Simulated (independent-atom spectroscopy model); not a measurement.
Sr₅B₁₀Rh₁₄: ion backscattering

Material: Sr₅B₁₀Rh₁₄, density 8.245 g/cm³ (from a DFT-relaxed cell). Simulated ion backscattering from a thin film (Rutherford cross sections with L'Ecuyer screening, mean atomic weights, no energy loss or resonances); ideal resolution, and atoms about as light as the ion give no peak.

Conditions: 0.1 MeV ¹H ions, scattering angle 170°.

```
energy (keV)  assignment  relative intensity  kinematic factor  cross section (b/sr)
        69.0           B                0.94            0.6901                  3.22
        95.5          Sr                25.9            0.9554                   178
        96.2          Rh               100.0            0.9619                   245
```
